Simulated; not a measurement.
The start is a relaxed Mg2Si cell, doubled along one cell vector, shaken by Gaussian noise of σ = 0.08 Å a coordinate. A full variable-cell relaxation at zero pressure is run with PBEsol (plane waves to 420 eV, PAW, scalar-relativistic). The first steps use a coarse 3×6×6 k-mesh.

Input geometry:
```
Mg2Si
1.0
    0.00000     6.32482     6.32482
    3.16241     0.00000     3.16241
    3.16241     3.16241     0.00000
Si Mg
2 4
Direct
  0.99399   0.98381   0.00974
  0.48882   0.01859   0.00326
  0.12705   0.26765   0.24377
  0.63206   0.24613   0.28296
  0.38800   0.77808   0.77138
  0.85715   0.74931   0.77777
```

### Question
By how much does the energy per atom fall from start to end?

### Answer
0.05 eV/atom.

### Question
Does it find its way back to the structure it was made from?

### Answer
The parent structure is recovered, Fm-3m (No. 225).

### Question
How do the shortest distances between atoms change?

### Answer
The closest pairs of elements (up to four, under 3.6 Å), start → end: Mg–Si 2.46 → 2.74 Å; Mg–Mg 2.99 → 3.16 Å.

### Question
What band gap does the relaxed structure have at this level?

### Answer
0.12 eV, indirect (valence top at Γ, conduction bottom at X) (no spin-orbit coupling).

Relaxed structure:

```cif
data_Mg8Si4
_chemical_formula_sum 'Si4 Mg8'
_space_group_name_H-M_alt 'Fm-3m'
_space_group_IT_number 225
_space_group_name_Hall '-F 4 2 3'
_cell_length_a 6.32557
_cell_length_b 6.32557
_cell_length_c 6.32557
_cell_angle_alpha 90.000
_cell_angle_beta 90.000
_cell_angle_gamma 90.000
loop_
_atom_site_label
_atom_site_type_symbol
_atom_site_symmetry_multiplicity
_atom_site_Wyckoff_symbol
_atom_site_fract_x
_atom_site_fract_y
_atom_site_fract_z
_atom_site_occupancy
Si1 Si 4 a 0.00000 0.00000 0.00000 1
Mg1 Mg 8 c 0.25000 0.25000 0.25000 1
```
(The calculation used a cell of 3 atoms; values per cell refer to that cell.)

Final values are on a 13×13×13 k-mesh of the relaxed cell. No spin polarisation in the result.

The first start was generated by placing the elements on the sites of a structure type. A measured structure of Mg2Si has the same space group, Fm-3m (No. 225); the sites were not compared with it.
